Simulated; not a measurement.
YN (rock salt, Fm-3m) at seven volumes, the unnamed program at the r²SCAN level (PAW), scaled uniformly. One row is withheld.

```json
[
 {"V (Å³/atom)": "13.348", "P (GPa)": "19.46", "gap on the k-mesh (eV)": "0.40"},
 {"V (Å³/atom)": "13.788", "P (GPa)": "11.94", "gap on the k-mesh (eV)": "0.47"},
 {"V (Å³/atom)": "14.228", "P (GPa)": "5.50", "gap on the k-mesh (eV)": "0.53"},
 {"V (Å³/atom)": "14.668", "P (GPa)": "0.00", "gap on the k-mesh (eV)": "0.58"},
 {"V (Å³/atom)": "15.108", "P (GPa)": "-4.71", "gap on the k-mesh (eV)": "0.63"},
 {"V (Å³/atom)": "15.548", "P (GPa)": "-8.75", "gap on the k-mesh (eV)": "0.67"},
 {"V (Å³/atom)": "15.988", "P (GPa)": "?", "gap on the k-mesh (eV)": "?"}
]
```

**Question.** Fit the shown pressures and predict the withheld one.

**Answer.** P = (3/2)B₀(x^(7/2) − x^(5/2))[1 + (3/4)(B′ − 4)(x − 1)] with x = (V₀/V)^(2/3). Least squares on the six rows gives V₀ = 14.668 Å³/atom, B₀ = 170 GPa, B′ = 4.16. At V = 15.988, x = 0.9442 and P = -12.25 GPa. The run itself gave -12.20 GPa.

**Question.** Do the same for the gap.

**Answer.** A parabola in y = ln(V/V₀) gives E_g = 0.58 + (1.7)y + (-3)y² eV; at y = 0.0862 that is 0.71 eV. The run gave 0.71 eV.

The r²SCAN relaxation kept the symmetry of its start. The run is not spin-polarised. Spin–orbit coupling is left out wherever it is not named.

Potentials: the later of the program's two PAW sets.
